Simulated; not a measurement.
Relaxed-ion elastic tensor of Bi (fcc (Cu type), Fm-3m) in GPa (Voigt order), DFT-PBEsol with PAW potentials; density 11.47 g/cm³, 30.26 Å³ per atom.

```
51.5  62.3  62.3   0.0   0.0   0.0
62.3  51.5  62.3   0.0   0.0   0.0
62.3  62.3  51.5   0.0   0.0   0.0
 0.0   0.0   0.0   7.2   0.0   0.0
 0.0   0.0   0.0   0.0   7.2   0.0
 0.0   0.0   0.0   0.0   0.0   7.2
```

Problem. Is the crystal mechanically stable?

Solution. No: the smallest eigenvalue of C is -10.7 GPa.

The start of the workflow was typed in or built on a structure type; neither database checked (COD, Materials Project) lists it. It is not the phase usual at ambient conditions (space group No. 166). Symmetry was held in the PBEsol relaxation. At this level the phase is mechanically unstable. As this level gives no gap, shear constants depend on the k-mesh and smearing (Fermi–Dirac, 0.1 eV here). Spin–orbit coupling is left out wherever it is not named.

Potentials: the earlier of the program's two PAW sets. The files were generated under PBE; for other functionals the program regenerates the frozen cores, and for LDA and PBEsol the local potential too.
